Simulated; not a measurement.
**Ni, first-principles data**

Ni:
```yaml
crystal:
  lattice:
    - [-1.37797, 1.37797, 1.37797]
    - [1.37797, -1.37797, 1.37797]
    - [1.37797, 1.37797, -1.37797]
  atoms:
    - { symbol: Ni, position: [0.00000, 0.00000, 0.00000] }
```

Space group Im-3m (No. 229), bcc (W type); conventional cell a = b = c = 2.7559 Å, α = β = γ = 90.00°.

Method: the unnamed program at the PBEsol level (PAW). The cell and atoms are relaxed at this level. Other levels are named where they apply.

Cell and energy:

| Property | Result |
|---|---|
| Volume per atom | 10.47 Å³ |
| Density | 9.31 g/cm³ |

Electronic structure:

| Quantity | Result |
|---|---|
| Electronic character | metallic (no gap) |
| Density of states at the Fermi level | 1.4 states/eV per atom (mean over ±0.08 eV) |

Magnetism:

| Quantity | Value |
|---|---|
| Magnetic order | ferromagnetic |
| Net moment | 0.53 μB per atom |

Mechanics:

| Item | Result |
|---|---|
| Bulk modulus (Birch–Murnaghan fit) | 218 GPa |
| Pressure derivative B′ | 4.2 |
| Elastic constants (relaxed ions, GPa) | C11 = 165, C12 = 245, C44 = 169 |
| Mechanical stability | unstable (C has a negative eigenvalue) |

The first step of the workflow began from a Materials Project structure, measured or hypothetical; the Crystallography Open Database copy checked does not list it. It is not the phase usual at ambient conditions (space group No. 225). The PBEsol relaxation kept the symmetry of its start. The run started spin-polarised, and the final state is ferromagnetic, chosen from 3 collinear starts compared on coarse meshes (ties went to the first, and starts can fall back to one state), not a proven ground state. As this level gives no gap, shear constants depend on the k-mesh and smearing (Fermi–Dirac, 0.1 eV here).

Potentials: the earlier of the program's two PAW sets. The files were generated under PBE; for other functionals the program regenerates the frozen cores, and for LDA and PBEsol the local potential too.
